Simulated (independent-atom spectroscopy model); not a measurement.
**Electron backscattering and penetration of Ba₂MgH₆**

Material: Ba₂MgH₆, density 3.943 g/cm³ (from a DFT-relaxed cell). Simulated by single-scattering Monte Carlo in a thick homogeneous target (6000 tracks per energy, so values carry statistical noise): Dirac partial-wave elastic cross sections of free atoms and continuous slowing down by the Joy-Luo formula, without straggling or secondary electrons. Tracks are followed down to 3 % of the beam energy or 100 eV, whichever is larger.

Input settings:

```yaml
task: "sem"
elements: ["Ba", "Mg", "H"]
counts: [2, 1, 6]
density: 3.943   # g/cm^3
beam_energy: [15, 25, 50]   # keV
tilt: 30   # deg
```

Beam tilt 30° from the normal.

| beam (keV) | backscatter coefficient | mean exit energy / beam energy | depth holding 99 % of tracks (nm) | median deposition depth (nm) | radius holding 90 % of exits (nm) |
| --- | --- | --- | --- | --- | --- |
| 15 | 0.42 | 0.74 | 1500 | 420 | 780 |
| 25 | 0.44 | 0.75 | 3400 | 970 | 1900 |
| 50 | 0.44 | 0.76 | 10000 | 3000 | 5800 |

Run: 3.4 s of CPU time on 1 thread of Intel(R) Xeon(R) Processor @ 2.60GHz (shared host), peak memory 0.87 GiB.
